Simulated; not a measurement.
A starting guess for ScRhN2:

```yaml
crystal:
  lattice:
    - [1.58741, 0.91649, 6.67590]
    - [-1.58741, 0.91649, 6.67590]
    - [0.00000, -1.83298, 6.67590]
  atoms:
    - { symbol: Sc, position: [0.50000, 0.50000, 0.50000] }
    - { symbol: Rh, position: [0.00000, 0.00000, 0.00000] }
    - { symbol: N, position: [0.88776, 0.88776, 0.88776] }
    - { symbol: N, position: [0.11224, 0.11224, 0.11224] }
```

Spin-polarised; directions of the starting spins, atom by atom: 0 ↑ 0 0.

### Question
What pressure and largest force component does PBE in a plane-wave PAW code find here?

### Answer
-10.8 GPa and 3.43 eV/Å.

### Question
Cell and atoms are relaxed under the start's symmetry. What changes?

### Answer
The volume shrinks by 6.6 % and the energy changes by -532 meV/atom; space group R-3m. Structure at the end of this first relaxation, on a coarse k-mesh:
```yaml
crystal:
  lattice:
    - [1.63799, 0.94570, 5.85391]
    - [-1.63799, 0.94570, 5.85391]
    - [0.00000, -1.89139, 5.85391]
  atoms:
    - { symbol: Sc, position: [0.50000, 0.50000, 0.50000] }
    - { symbol: Rh, position: [0.00000, 0.00000, 0.00000] }
    - { symbol: N, position: [0.89550, 0.89550, 0.89550] }
    - { symbol: N, position: [0.10450, 0.10450, 0.10450] }
```

The start of the workflow was typed in or built on a structure type; neither database checked (COD, Materials Project) lists it. Whether it is the stable phase at ambient conditions was not checked. The PBE relaxation kept the symmetry of its start; whether a distortion lowers the energy is not shown. The workflow began spin-polarised and lost its moments.

Potentials: the later of the program's two PAW sets.
